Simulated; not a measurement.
Task: Each is relaxed and computed with plane-wave PAW r²SCAN. Which is the only metal?
A) BaGaGeH, P3m1 (Ba on 1b, Ga on 1a, Ge on 1c, H on 1a)
B) BaCo2Ge2, I4/mmm (Ba on 2a, Co on 4d, Ge on 4e)
C) BaAlGeH, P3m1 (Ba on 1b, Al on 1a, Ge on 1c, H on 1a)
D) Ba2HfO4, I4/mmm (Ba on 4e, Hf on 2a, O on 4c, O on 4e)

Result: B, BaCo2Ge2, I4/mmm (Ba on 2a, Co on 4d, Ge on 4e). BaCo2Ge2: metal; Ba2HfO4: gap 3.84 eV (indirect); BaGaGeH: gap 0.56 eV; BaAlGeH: gap 1.02 eV (indirect). Standing as an ambient phase not checked: BaCo2Ge2, I4/mmm (Ba on 2a, Co on 4d, Ge on 4e); Ba2HfO4, I4/mmm (Ba on 4e, Hf on 2a, O on 4c, O on 4e); BaGaGeH, P3m1 (Ba on 1b, Ga on 1a, Ge on 1c, H on 1a); BaAlGeH, P3m1 (Ba on 1b, Al on 1a, Ge on 1c, H on 1a). All cells were relaxed under the symmetry of their starts (and spin orders); stability against distortions was not tested throughout. Rows with no word on spin ran without spin polarisation. Spin–orbit coupling is left out wherever it is not named.

Potentials: the later of the program's two PAW sets.
